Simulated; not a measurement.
## Cs₂KScF₆ (Fm-3m), frozen normal mode

Theory: DFT PBE, scalar-relativistic, plane waves, PAW. Cutoff 420 eV, Γ-centred 4×4×4 k-points, Gaussian smearing of 0.05 eV. No spin polarisation. Energies are free energies at this smearing, counted from the undisturbed cell; pressure is positive in compression.

Zero of the scan (relaxed at this level; it needn't be the usual structure):

```xyz
10
Lattice="0.0000 4.6689 4.6689 4.6689 0.0000 4.6689 4.6689 4.6689 0.0000" Properties=species:S:1:pos:R:3 pbc="T T T"
K     4.6689    4.6689    4.6689
Cs    2.3344    2.3344    2.3344
Cs    7.0033    7.0033    7.0033
Sc    0.0000    0.0000    0.0000
F     2.0416    4.6689    4.6689
F     7.2962    4.6689    4.6689
F     4.6689    2.0416    4.6689
F     4.6689    7.2962    4.6689
F     4.6689    4.6689    2.0416
F     4.6689    4.6689    7.2962
```

A zone-centre mode of this cell is frozen in: each atom moves by x times its row below, so x is the largest displacement.
```
atom ux uy uz
  K1   0.000   0.000   0.000
 Cs2   0.000   0.000   0.000
 Cs3   0.000   0.000   0.000
 Sc4   0.000   0.000   0.000
  F5   0.000  -0.707  -0.707
  F6   0.000   0.707   0.707
  F7   0.707   0.000   0.000
  F8  -0.707   0.000   0.000
  F9   0.707   0.000   0.000
 F10  -0.707   0.000   0.000
```

| x (Å) | ΔE (meV/cell) |
| --- | --- |
| -0.4000 | 76.2 |
| -0.2000 | 7.6 |
| 0.0000 | 0.0 |
| 0.0500 | 0.2 |
| 0.1000 | 1.1 |
| 0.1500 | 3.3 |
| 0.2500 | 15.2 |
| 0.3000 | 27.9 |
| 0.3500 | 47.5 |

By symmetry 0.4000 repeats -0.4000, -0.3000 repeats 0.3000, 0.2000 repeats -0.2000, -0.1000 repeats 0.1000 in energy, with the opposite slope along the path.

Cost: 9 runs of about 3.4 core-minutes in all, on Arm Neoverse N1 (shared hosts).